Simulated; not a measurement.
A run. Input:

Input:
```yaml
crystal:
  lattice:
    - [3.5142248895, 0.0, 0.0]
    - [0.0, 3.5142248895, 0.0]
    - [0.0, 0.0, 3.5142248895]
  atoms:
    - { symbol: Fe, position: [0.0, 0.0, 0.0] }
    - { symbol: Ni, position: [0.0, 0.5, 0.5] }
    - { symbol: Ni, position: [0.5, 0.0, 0.5] }
    - { symbol: Ni, position: [0.5, 0.5, 0.0] }
kpoints:
  mp_grid: { grid: [12, 12, 12] }
  band_path:
    path:
      - [[0.0, 0.0, 0.0], [0.0, 0.5, 0.0], [0.5, 0.5, 0.0], [0.0, 0.0, 0.0], [0.5, 0.5, 0.5], [0.0, 0.5, 0.0]]  # Γ-X-M-Γ-R-X
      - [[0.5, 0.5, 0.5], [0.5, 0.5, 0.0]]  # R-M
    npoints: 18
hamiltonian:
  xc: r2scan
  pseudopotentials: { kind: paw }
magnetization: { spin_polarized: true }
scf:
  n_extra_bands: 11
  convergence: { dr2_threshold: 0.0000000001 }
  occupations: { method: gaussian, width: 0.1 }
checkpoint: { write: metal.run }
output:
  forces: true
  stress: true
  eigenvalues: true
  cutoff_correction: 700 eV
  dos:
    e_range: [-15.0, 12.0]
    de: 0.05
    nscf_kmesh: { grid: [18, 18, 18] }
    projected: { site_lists: { cell: [Fe, Ni] } }
```

Output (shortened):

```
Pseudopotential: Fe, paw, valence charge 16
Pseudopotential: Ni, paw, valence charge 18
Functional definition: r2SCAN
Crystal: 4 atoms, lattice volume = 43.400 Å³
Basis set: ecut = 500 eV, 1141 PW (Γ), exchange–correlation on 108×108×108 points (64 copies of the dense FFT grid, shifted against one another)
Bands: 46, of which v1, the nominal top of the filled ones, is band 35 counted from 1 (34 counted from 0)
Symmetry: 48 space group operations
Space group: Pm-3m (ITA 221), of the structure as read, at distance tolerance 3.5e-5 Å
k-points: 84 of 1728
SCF iter   1: F=—  HF=-22018.984677 eV  |F-HF|=—  |Δ(HF+E_count)|=         —  Δρ=8.00e-2 (↑1.55e-2 ↓8.00e-2)  dr2=2.25e0  dr2_τ=2.43e-2  dr2_m=5.51e-1  M=5.594 μB ∫|m|=5.931 μB  β_m=1.00  ethr=3.10e-3  ⟨swp⟩=5.7  Hψ=26043  notcnv=0  defer=52
Mixer restart at iter 1: flushing history
preconditioner: auto → Kerker (q_TF=auto, 2.955 Å⁻¹)
spin=Collinear: Kerker preconditioning applied to the charge; magnetization (m = ρ↑ − ρ↓) channel mixes plain (no charge-response kernel on spin).
SCF iter   2: F=—  HF=-22019.055262 eV  |F-HF|=—  |Δ(HF+E_count)|=   7.06e-2  Δρ=2.75e-2 (↑1.86e-2 ↓2.75e-2)  dr2=5.95e-1  dr2_τ=9.69e-3  dr2_m=4.15e-2  M=5.502 μB ∫|m|=6.143 μB  β_m=1.00  ethr=3.10e-3  ⟨swp⟩=2.8  Hψ=12392  notcnv=0  defer=717  κ⁻¹=1.0e0(r=1)
SCF iter   3: F=—  HF=-22020.346165 eV  |F-HF|=—  |Δ(HF+E_count)|=    1.29e0  Δρ=1.67e-2 (↑1.53e-2 ↓1.67e-2)  dr2=3.22e-1  dr2_τ=1.30e-3  dr2_m=5.54e-3  M=5.465 μB ∫|m|=6.228 μB  β_m=1.00  ethr=8.50e-4  ⟨swp⟩=3.1  Hψ=10922  notcnv=0  defer=721  κ⁻¹=3.8e-2(r=2)…
SCF iter   4: F=—  HF=-22021.874822 eV  |F-HF|=—  |Δ(HF+E_count)|=    1.53e0  Δρ=1.32e-2 (↑9.96e-3 ↓1.32e-2)  dr2=1.88e-1  dr2_τ=4.74e-4  dr2_m=1.60e-3  M=5.387 μB ∫|m|=6.259 μB  β_m=1.00  ethr=4.60e-4  ⟨swp⟩=2.9  Hψ=14717  notcnv=0  defer=728  κ⁻¹=2.9e-3(r=3)…
SCF iter   5: F=—  HF=-22022.287428 eV  |F-HF|=—  |Δ(HF+E_count)|=         —  Δρ=6.77e-3 (↑5.65e-3 ↓6.77e-3)  dr2=6.60e-2  dr2_τ=1.44e-4  dr2_m=8.34e-4  M=5.301 μB ∫|m|=6.187 μB  β_m=1.00  ethr=2.68e-4  ⟨swp⟩=2.7  Hψ=15709  notcnv=0  defer=731
Mixer restart at iter 5: flushing history
SCF iter   6: F=—  HF=-22022.282618 eV  |F-HF|=—  |Δ(HF+E_count)|=   4.81e-3  Δρ=4.72e-3 (↑4.70e-3 ↓4.72e-3)  dr2=3.45e-2  dr2_τ=2.67e-4  dr2_m=1.34e-4  M=5.297 μB ∫|m|=6.187 μB  β_m=1.00  ethr=9.42e-5  ⟨swp⟩=1.2  Hψ=8537  notcnv=0  defer=706  κ⁻¹=1.0e0(r=1)
SCF iter   7: F=—  HF=-22022.284013 eV  |F-HF|=—  |Δ(HF+E_count)|=   1.39e-3  Δρ=3.13e-3 (↑2.33e-3 ↓3.13e-3)  dr2=7.38e-3  dr2_τ=1.31e-4  dr2_m=1.47e-4  M=5.293 μB ∫|m|=6.180 μB  β_m=1.00  ethr=4.93e-5  ⟨swp⟩=2.4  Hψ=14501  notcnv=0  defer=706  κ⁻¹=6.3e-2(r=2)…
SCF iter   8: F=—  HF=-22022.287656 eV  |F-HF|=—  |Δ(HF+E_count)|=   3.64e-3  Δρ=2.27e-3 (↑1.43e-3 ↓2.27e-3)  dr2=2.89e-3  dr2_τ=3.01e-5  dr2_m=1.11e-4  M=5.294 μB ∫|m|=6.175 μB  β_m=1.00  ethr=1.05e-5  ⟨swp⟩=2.0  Hψ=11792  notcnv=0  defer=706  κ⁻¹=1.6e-2(r=3)…
SCF iter  24: F=-22022.290516 eV  HF=-22022.290516 eV  |F-HF|=4.37e-11  |Δ(HF+E_count)|=  6.91e-11  Δρ=3.67e-7 (↑1.43e-7 ↓3.67e-7)  dr2=9.14e-11  dr2_τ=1.23e-13  dr2_m=5.88e-12  M=5.298 μB ∫|m|=6.182 μB  ethr=1.00e-12  ⟨swp⟩=10.0  Hψ=39384  notcnv=0
SCF 1 converged in 24 iterations: F = -22022.290516 eV  dr2 = 9.14e-11
Stability not checked (another_mixer)
NSCF: frozen V_eff on 110 k-points
NSCF: frozen V_eff on 220 k-points
SCF converged after 24 iterations
Magnetization: 5.2979 μB (37.6490 up, 32.3510 down)
Absolute magnetization: 6.1844 μB (∫|ρ↑−ρ↓|, with the PAW one-centre terms)
Spin contamination: 0.1937 ħ² per cell (⟨S²⟩ above its minimum at these occupations)
Per-site moments (μB) at R_I (Å): [(3.1880917617329043, 1.0250345531167482), (0.8062893500190988, 1.0250345531167482), (0.806289350019099, 1.0250345531167482), (0.8062893500190994, 1.0250345531167482)]
Free energy (F): -22022.290516 eV
Harris-Foulkes:  -22022.290516 eV  (|F-HF|=4.37e-11)
Internal energy: -22022.278937 eV  (E = F + TS)
E sigma→0 (E₀):  -22022.284726 eV
Entropy (-TS):   -0.011579 eV (-2.895 meV/atom)
Estimated correction to a cutoff of 700 eV: -0.008488 eV
Fermi energy:    18.890275 eV
--- Per-component energies (eV) ---
  E_band       = -1147.667642
  E_kinetic    = 1193.336393
  E_local      = -12349.937475  (includes V_loc(G=0)·N_el)
  E_nonlocal   = 2142.101068
  E_hartree    = 5173.870732
  E_xc         = -349.947849
  E_vxc        = -519.832879  (∫ρ·V_xc dr)
  E_paw        = -6309.853121  (= ΣΔE_a)
  E_vpaw       = -1999.430916  (= ΣTr[D̂ρ^β])
  E_aug_tail   = 0.000927  (compensation charges beyond the density's cutoff)
  E_vtau       = 38.354699  (kinetic-family band-sum trace: ∫τ·v_τ [+ j·A + Jᵃ·Aᵃ] dr)
  E_ewald      = -11520.659932
  E_core_change = -1.189681  (= ΣΔE_core)
  E_smearing   = -0.011579  (= −TS)
  E_closure    = 0.000000  (closes the sum)
  Σ components = -22022.290516   (vs F -22022.290516, Δ=0.00e0)
  [band-id]    e_kinetic+e_local+e_nonlocal+2·e_hartree+e_vxc+e_vpaw+e_augmentation_tail+e_vtau = -1147.666719   (vs E_band -1147.667642, Δ=9.23e-4)
--- Forces (eV/Å), atoms counted from 1 ---
  atom   1  Fe     0.00000000     0.00000000     0.00000000
  atom   2  Ni     0.00000000     0.00000000     0.00000000
  atom   3  Ni     0.00000000     0.00000000     0.00000000
  atom   4  Ni     0.00000000     0.00000000     0.00000000
  max |Σ_I F_I| component: 0.0 eV/Å
--- Stress (GPa, compression-positive) ---
        0.001208       0.000000       0.000000
        0.000000       0.001208       0.000000
        0.000000       0.000000       0.001208
  P = ⅓ Tr σ = 0.0012 GPa (0.012 kbar)
--- Band table (eV; the first three rows and the last of 168) ---
  k-point 0 ↑: bands = ["-89.0733", "-89.0390", "-89.0390", "-74.7582", "-48.0382", "-48.0382", "-48.0382", "-47.9294", "-47.9294", "-47.9294", "-47.8871", "-47.8871", "-47.8871", "-39.4241", "-39.4241", "-39.4241", "9.0536", "12.6397", "12.6397", "13.4278", …
  k-point 1 ↑: bands = ["-89.0728", "-89.0395", "-89.0390", "-74.7582", "-48.0367", "-48.0367", "-48.0357", "-47.9298", "-47.9298", "-47.9295", "-47.8897", "-47.8881", "-47.8881", "-39.4245", "-39.4241", "-39.4241", "9.1489", "12.6747", "12.6810", "13.4549", …
  k-point 2 ↑: bands = ["-89.0713", "-89.0410", "-89.0390", "-74.7581", "-48.0326", "-48.0326", "-48.0286", "-47.9310", "-47.9310", "-47.9298", "-47.8973", "-47.8909", "-47.8909", "-39.4257", "-39.4243", "-39.4243", "9.4313", "12.7650", "12.7976", "13.5334", …
  k-point 83 ↓: bands = ["-87.6415", "-87.6415", "-87.6415", "-69.9387", "-46.6897", "-46.6530", "-46.6530", "-46.6530", "-46.5110", "-46.5110", "-46.5110", "-46.4822", "-46.4822", "-34.6537", "-34.6537", "-34.6537", "13.9526", "13.9526", "13.9526", …
```

Cost: around 2.4 core-minutes (rough) on shared cores.

Symmetry was held in the r²SCAN relaxation. The run started spin-polarised, from site moments not shown in the input above. The final state is ferromagnetic, chosen from 5 collinear starts compared on coarse meshes (ties went to the first, and starts can fall back to one state), not a proven ground state. Textbook magnetic order: ferromagnetic. Other orbital occupations within this spin state were not tried. For itinerant 3d metals, meta-GGAs of the SCAN family and hybrids are commonly reported to give too large moments.

Potentials: the later of the program's two PAW sets.

The program is a plane-wave DFT code.
